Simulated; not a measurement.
In PBEsol in a plane-wave PAW code, Zr in the hexagonal phase (P6/mmm; Zr on 1a, Zr on 2d) relaxes to a = 4.971 Å, c = 3.112 Å.

Electronic character: metallic (no gap). Gap from PBEsol with spin–orbit coupling: none (metallic).

The bulk modulus is 102 GPa. The relaxed-ion elastic constants in GPa are C11 = 173, C12 = 81.1, C13 = 51.1, C33 = 205, C44 = 31.9. The elastic constants imply a Debye temperature near 301 K. The highest mode at Γ lies at 147 cm⁻¹.

This is a known high-pressure phase of the composition, computed here at zero pressure and temperature. The cell was relaxed with PBEsol under the symmetry of its start; of distortions, only those at the zone centre were tested. The run is not spin-polarised. As this level gives no gap, shear constants depend on the k-mesh and smearing (Fermi–Dirac, 0.1 eV here). As this level gives no gap, phonon frequencies hold no LO–TO term and depend on the k-mesh and smearing (Fermi–Dirac, 0.1 eV here). Axis ratios of metals converge slowly with the k-mesh, so a and c are less sure than the volume. Spin–orbit coupling is left out wherever it is not named.

Potentials: the earlier of the program's two PAW sets. The files were generated under PBE; for other functionals the program regenerates the frozen cores, and for LDA and PBEsol the local potential too.
